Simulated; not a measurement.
# Convergence notes, G0W0 on ZrS₂ (CdCl2 type)

ZrS₂, CdCl2 type, relaxed with r2SCAN+rVV10; one-shot G0W0 without spin-orbit coupling. Values at 0 K without nuclear motion; spin polarisation is off, and the phase may be a hypothetical one.

```cif
data_structure
_symmetry_space_group_name_H-M 'R-3m:H'
_symmetry_Int_Tables_number 166
_cell_length_a 3.6789
_cell_length_b 3.6789
_cell_length_c 17.9681
_cell_angle_alpha 90.000
_cell_angle_beta 90.000
_cell_angle_gamma 120.000
_cell_volume 210.61
loop_
_atom_site_label
_atom_site_type_symbol
_atom_site_symmetry_multiplicity
_atom_site_Wyckoff_symbol
_atom_site_fract_x
_atom_site_fract_y
_atom_site_fract_z
_atom_site_occupancy
Zr1 Zr 3 a 0.00000 0.00000 0.00000 1
S1 S 6 c 0.00000 0.00000 0.25323 1
```

Gaps are read over the mesh points alone. G0W0 values are finite-basis, finite-mesh values.

| start | potentials | frequency model | mesh | empty bands | screening cutoff (eV) | Kohn-Sham gap (eV) | G0W0 gap (eV) |
| --- | --- | --- | --- | --- | --- | --- | --- |
| PBE | PAW | contour deformation | 6×6×6 | 159 | 100 | 0.85 | 1.67 |
| PBE | PAW | contour deformation | 6×6×6 | 384 | 180 | 0.85 | 1.75 |
| PBE | PAW | contour deformation | 6×6×6 | 746 | 260 | 0.85 | 1.77 |
| HSE06 | PAW | contour deformation | 6×6×6 | 384 | 180 | 1.63 | 2.07 |
| r2SCAN | PAW | contour deformation | 6×6×6 | 384 | 180 | 1.16 | 1.89 |
| PBE0 | PAW | contour deformation | 6×6×6 | 384 | 180 | 2.32 | 2.27 |
| PBE | PAW | Godby-Needs pole | 6×6×6 | 384 | 180 | 0.85 | 1.72 |
| PBE | PAW | contour deformation | 8×8×8 | 114 | 80 | 0.85 | 1.64 |
| PBE | norm-conserving | contour deformation | 6×6×6 | 384 | 180 | 0.85 | 1.73 |

G0W0 moves the gap on the mesh from 0.85 eV (PBE) to 1.77 eV (Γ to F). Renormalisation factors Z lie between 0.70 and 0.75.

Raising bands and cutoff together moves the gap by +0.08 eV (100 to 180 eV), then +0.02 eV (180 to 260 eV); the last step is small, which bounds nothing strictly. Starting from HSE06 (1.63 eV against PBE's 0.85 eV) gives 2.07 eV, +0.32 eV from G0W0@PBE at the same screening cutoff. Starting from r2SCAN (1.16 eV against PBE's 0.85 eV) gives 1.89 eV, +0.14 eV from G0W0@PBE at the same screening cutoff. Starting from PBE0 (2.32 eV against PBE's 0.85 eV) gives 2.27 eV, +0.52 eV from G0W0@PBE at the same screening cutoff. The Godby-Needs plasmon pole differs from contour deformation by -0.03 eV. Norm-conserving potentials (wave cutoff 898 eV against 420 eV) shift the quasiparticle gap by -0.02 eV and the PBE gap by 0.00 eV. r2SCAN runs take a wave cutoff of 500 eV.

The program warns that the k mesh is coarse for exact exchange in some of these runs, so their gaps aren't converged.

Cost: 9 timed runs behind this (inputs of 3 atoms) took 47 s to 4.1 min of wall time each (median 2.3 min), on one NVIDIA H100 GPU, with 2 threads of AMD EPYC 7R13 (Zen 3). The hosts were shared, so the times are rough. The program was a development build.
